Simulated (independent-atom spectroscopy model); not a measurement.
## X-ray reflectivity of C / GaAs

Model calculation of the specular X-ray reflectivity by Parratt recursion with Névot-Croce roughness and Henke factors; no beam divergence or background; θ is the grazing angle of incidence, not 2θ. Photon energy 17479.3 eV; layers from the top.

```
layer  density (g/cm³)  thickness (nm)  roughness of its top (nm)
    C             1.99            37.4                       0.57
 GaAs             5.32       substrate                       0.95
```

```csv
θ (°),log₁₀ R
0.06,0.00
0.07,0.00
0.08,0.00
0.09,0.00
0.1,-0.02
0.11,-0.05
0.12,-0.05
0.13,-0.17
0.14,-0.20
0.15,-0.50
0.16,-1.16
0.17,-1.64
0.18,-1.37
0.19,-1.39
0.2,-1.74
0.21,-2.59
0.22,-2.41
0.23,-2.01
0.24,-2.02
0.25,-2.38
0.26,-3.38
0.27,-2.99
0.28,-2.51
0.29,-2.48
0.3,-2.79
0.31,-3.75
0.32,-3.62
0.33,-2.97
0.34,-2.87
0.35,-3.10
0.36,-3.86
0.37,-4.41
0.38,-3.44
0.39,-3.24
0.4,-3.38
0.41,-3.93
0.42,-5.95
0.43,-3.93
0.44,-3.60
0.45,-3.65
```

The reflectivity stays below one half from 0.15° on. Away from its ends the grid shows 6 minima deeper than 0.02 in log₁₀ R, and log₁₀ R is -3.6 at 0.45°.
